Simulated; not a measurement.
Method: PBEsol, scalar-relativistic; no spin polarisation; PAW, 600 eV, Γ-centred 8×8×8 mesh, 0.05 eV Gaussian smearing. The datasets are the program's generated set soft_2.

A compound XSi has these computed properties.

```json
{
 "Space group": "Cmcm (No. 63)",
 "Conventional cell": "a = 4.680 Å, b = 11.585 Å, c = 4.046 Å, α = 90.00°, β = 90.00°, γ = 90.00°",
 "Volume": "27.42 Å³/atom",
 "Band gap": "zero (metallic)",
 "Density of states at the Fermi level": "0.68 states/(eV·atom)",
 "f electrons (orthogonalised atomic orbitals)": "X 0.41",
 "Formation energy from the elements (0 K, uncorrected)": "-0.63 eV/atom"
}
```

Sites: X on 4c, Si on 4c.

Task: Which element is X?
A. Th
B. Ac
C. Fr
D. Ra

Result: B. X is Ac, so the compound is AcSi.

The start was a prototype's sites filled with these elements, not a measured cell.

No spin–orbit coupling, a notable omission for heavy elements.

Cost: the PBEsol single point behind this (4 atoms in its input) needed 49 s (wall time) on 4 threads of Arm Neoverse V2. The host was shared with other jobs. The program was a development build.
